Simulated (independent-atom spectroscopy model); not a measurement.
Angle-resolved photoemission from 2.8 nm SnO₂ on SiO₂

Simulated: angle-resolved photoelectron peak ratio of a uniform film on a substrate, with effective attenuation lengths from TPP-2M inelastic mean free paths (nominal band gaps) corrected for elastic scattering by the single-scattering albedo, Dirac-Hartree-Slater cross sections, magic-angle geometry in the dipole approximation. Angles are from the surface normal. Film SnO₂ (6.84 g/cm³) on SiO₂ (2.2 g/cm³), photon energy 5414.7 eV, peaks Sn 2p3/2 (film) and Si 1s (substrate).

Attenuation lengths: 2.06 nm for the film peak in the film, 4.41 nm for the substrate peak in the film and 8.08 nm in the substrate.

The ratio is R = R∞·[1 − exp(−d/(L_f cos θ))]/exp(−d/(L_s cos θ)), with L_f and L_s the first two lengths and R∞ = 2.094 the ratio of the bulk signals, which holds the third.

```
emission angle (°)  film/substrate ratio
                 0                  2.94
                10                  2.99
                20                  3.15
                30                  3.45
                40                  3.98
                45                  4.39
                50                  4.94
                55                  5.74
```
